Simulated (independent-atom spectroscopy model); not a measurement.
# X-ray reflectivity of SiO₂ / Si / WSe₂ / SiC

Simulated: specular X-ray reflectivity by Parratt recursion with Névot-Croce roughness and Henke factors; no beam divergence or background; θ is the grazing angle of incidence, not 2θ. Photon energy 10000 eV; layers from the top.

| layer | density (g/cm³) | thickness (nm) | roughness of its top (nm) |
| --- | --- | --- | --- |
| SiO₂ | 1.94 | 4.39 | 0.35 |
| Si | 2.33 | 2.38 | 0.73 |
| WSe₂ | 8.04 | 3.16 | 0.79 |
| SiC | 3.21 | substrate | 0.22 |

```csv
θ (°),log₁₀ R
0.1,-0.01
0.15,-0.01
0.2,-0.04
0.25,-0.64
0.3,-1.16
0.35,-1.65
0.4,-1.88
0.45,-1.90
0.5,-1.93
0.55,-2.03
0.6,-2.22
0.65,-2.51
0.7,-2.92
0.75,-3.39
0.8,-3.58
0.85,-3.47
0.9,-3.42
0.95,-3.52
1,-3.78
1.05,-4.29
1.1,-5.62
1.15,-5.03
1.2,-4.45
1.25,-4.30
1.3,-4.37
1.35,-4.64
1.4,-5.12
1.45,-5.32
1.5,-4.90
1.55,-4.65
1.6,-4.58
1.65,-4.65
1.7,-4.86
1.75,-5.24
1.8,-5.67
1.85,-5.53
1.9,-5.25
1.95,-5.14
2,-5.18
2.05,-5.36
2.1,-5.70
2.15,-6.08
2.2,-5.98
2.25,-5.71
2.3,-5.58
2.35,-5.60
2.4,-5.75
2.45,-6.03
2.5,-6.33
2.55,-6.32
```

The reflectivity stays below one half from 0.25° on. Away from its ends the grid shows 5 minima deeper than 0.02 in log₁₀ R, and log₁₀ R is -6.3 at 2.55°.
